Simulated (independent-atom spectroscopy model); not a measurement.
**Angle-resolved photoemission from 1.1 nm MoSe₂ on GaAs**

Calculated: angle-resolved photoelectron peak ratio of a uniform film on a substrate, with effective attenuation lengths from TPP-2M inelastic mean free paths (nominal band gaps) corrected for elastic scattering by the single-scattering albedo, Dirac-Hartree-Slater cross sections, magic-angle geometry in the dipole approximation. Angles are from the surface normal. Film MoSe₂ (6.36 g/cm³) on GaAs (5.32 g/cm³), photon energy 1253.6 eV, peaks Mo 3d5/2 (film) and As 3p3/2 (substrate).

Attenuation lengths: 1.61 nm for the film peak in the film, 1.73 nm for the substrate peak in the film and 1.98 nm in the substrate.

The ratio is R = R∞·[1 − exp(−d/(L_f cos θ))]/exp(−d/(L_s cos θ)), with L_f and L_s the first two lengths and R∞ = 1.307 the ratio of the bulk signals, which holds the third.

```tsv
emission angle (°)	film/substrate ratio
0	1.22
10	1.25
20	1.33
30	1.49
40	1.77
45	1.99
50	2.30
55	2.76
```
